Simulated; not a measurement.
Computed scan of one atom of the cell: ZrSi2 (C49 type, space group Cmcm)

Relaxed ZrSi$_{2}$ (C49 type, space group Cmcm):

```
ZrSi2
1.0
    1.84434    -7.42919     0.00000
    1.84434     7.42919     0.00000
    0.00000     0.00000     3.66679
Si Zr
4 2
Direct
  0.94827   0.05173   0.75000
  0.05173   0.94827   0.25000
  0.24981   0.75019   0.75000
  0.75019   0.24981   0.25000
  0.60584   0.39416   0.75000
  0.39416   0.60584   0.25000
```

Scan: atom 4 (Si, nearest neighbour Si at 2.601 Å; its periodic images, 3.7 Å or more away, move with it) is displaced along Cartesian [110], direction (0.707, 0.707, 0.000) in Cartesian axes, by s. The other atoms stay.

Method: r2SCAN (plane waves to 500 eV, PAW, scalar-relativistic). k mesh 11×11×10 (Γ-centred), Fermi-Dirac smearing 0.05 eV. Energies are smeared free energies. Compression counts positive. With partly filled bands, energies and forces of such displacements shift with the k mesh and the smearing. F∥ is the force on the atom along that direction. F⊥ is the part of the force across the line. Relaxed ZrSi2 has the space group of a phase filed in the COD or a table of measured cells, and wasn't matched to it further. ZrSi2 is run without spin polarisation. ZrSi2 was relaxed with its symmetry unable to fall. ΔE is measured from the undisplaced structure.

```tsv
s (Å)	ΔE (meV/cell)	P (GPa)	|F⊥| (eV/Å)	F∥ (eV/Å)
-0.260	253	1.2	0.366	2.106
-0.208	157	0.8	0.309	1.600
-0.156	86	0.4	0.242	1.147
-0.104	37	0.2	0.165	0.734
-0.052	9	0.0	0.081	0.349
0.000	0	0.0	0.010	-0.010
0.052	9	0.1	0.106	-0.346
0.104	36	0.2	0.208	-0.663
0.156	78	0.4	0.315	-0.965
0.208	136	0.7	0.427	-1.256
0.260	208	1.0	0.543	-1.536
```

What the scan shows:

* **Energy at s = 0.260 Å**: 208 meV/cell
* **Force along the line at s = -0.260 Å**: 2.11 eV/Å
* **Symmetry of the curve**: not even: the negative side lies higher at ±0.260 Å
* **Shape of the curve**: a single well with its minimum at or next to zero displacement
* **Force constant k = d²E/ds² at s = 0 (finite differences)**: 6.67 eV/Å²
* **Harmonic estimate at the end of the scan**: ½ks² = 225 meV/cell against the computed 208 meV/cell, so the well is softer than harmonic there

(For displaced atoms, the force is minus the slope of the energy, and its curvature is a force constant, which sets phonon frequencies.)
